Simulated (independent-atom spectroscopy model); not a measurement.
Model calculation of the refractive index n = 1 − δ + i β from Henke atomic scattering factors, independent atoms; the tables cover 30 eV to 30 keV.

The intended calculation: Nd₃Ga₁₀Ni, density 7.22 g/cm³, photon energy 1486.7 eV.

Question: This was typed. What does the program do?

```yaml
formula: Nd3Ga10Ni
density: 7.22   # g/cm3
photon_energy: 1.4867   # eV
```

Answer: It refuses the input: photon energy outside the tables. The energy was typed in keV where eV is read. The sound input gives δ = 4.802e-04 and β = 2.537e-04.
